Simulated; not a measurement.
Relaxed-ion elastic tensor of TaNO in space group P2_1/c (No. 14; Ta on 4e, N on 4e, O on 4e) in GPa (Voigt order), the unnamed program at the r²SCAN level (PAW); density 10.95 g/cm³, 10.66 Å³ per atom.

```
      1     2      3     4      5     6
-  ----  ----  -----  ----  -----  ----
1   474   195    162   0.0   54.9   0.0
2   195   571    191   0.0   -9.1   0.0
3   162   191    505   0.0  -30.4   0.0
4   0.0   0.0    0.0   112    0.0  -3.2
5  54.9  -9.1  -30.4   0.0    120   0.0
6   0.0   0.0    0.0  -3.2    0.0   174
```

**Question.** Is the crystal mechanically stable?

**Answer.** Yes: the smallest eigenvalue of C is 102 GPa.

**Question.** Work out the Voigt, Reuss and Hill averages.

**Answer.** K_V = 294, K_R = 291, K_H = 292; G_V = 148, G_R = 136, G_H = 142 GPa.

**Question.** Give Young's modulus, Poisson's ratio, Pugh's ratio and the universal anisotropy index.

**Answer.** E = 9KG/(3K + G) = 367 GPa; ν = 0.29; K/G = 2.06 (ductile by the Pugh limit of 1.75); A_U = 5G_V/G_R + K_V/K_R − 6 = 0.45.

**Question.** Estimate the sound speeds and the Debye temperature.

**Answer.** v_l = √((K + 4G/3)/ρ) = 6630 m/s, v_t = √(G/ρ) = 3600 m/s, mean 4020 m/s; Θ = (h/k)(3n/4πV)^(1/3) v_m = 544 K.

**Question.** Solve the Christoffel equation for the three sound speeds along x, y, z.

**Answer.** Eigenvalues of C_ijkl n_j n_l equal ρv². In km/s, slowest first: x 3.20, 3.99, 6.64; y 3.20, 3.99, 7.22; z 3.20, 3.28, 6.81.

**Question.** How much does each axis shrink under pressure?

**Answer.** Linear compressibilities β_i = Σ_j S_ij (j = 1 to 3): x 1.4, y 0.88, z 1.2 per TPa.

The workflow started from a Materials Project entry (that database holds measured and hypothetical structures alike); the Crystallography Open Database files this formula in space group No. 14, but the cells were not matched. Whether it is the stable phase at ambient conditions was not checked. Symmetry was held in the r²SCAN relaxation; of distortions, only those at the zone centre were tested. No spin polarisation was allowed. Scalar-relativistic: spin–orbit coupling is off unless named, which matters more the heavier the elements.

Potentials: the later of the program's two PAW sets.
